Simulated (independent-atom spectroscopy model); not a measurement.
Simulated ion backscattering from a thin film (Rutherford cross sections with L'Ecuyer screening, mean atomic weights, no energy loss or resonances); ideal resolution, and atoms about as light as the ion give no peak. Conditions: 1.5 MeV ⁴He ions, scattering angle 165°.

Q: Which composition gives this spectrum?

| energy (keV) | relative intensity |
| --- | --- |
| 853 | 5.3 |
| 1056 | 12.2 |
| 1345 | 100.0 |

In this model the signal per atom, relative to the largest, is 0.0531 for the peak at 853, 0.122 for the peak at 1056, 1.00 for the peak at 1345.

A. NdScSi
B. Nd₂ScSi₂
C. Nd₂Sc₂Si
D. Nd₂Sc₃Si

A: A. Assignments: 853 Si, 1056 Sc, 1345 Nd. Intensity over signal per atom gives Si 5.3/0.0531 ≈ 100, Sc 12.2/0.122 ≈ 100, Nd 100.0/1.00 ≈ 100, in the ratio 1 : 1 : 1.
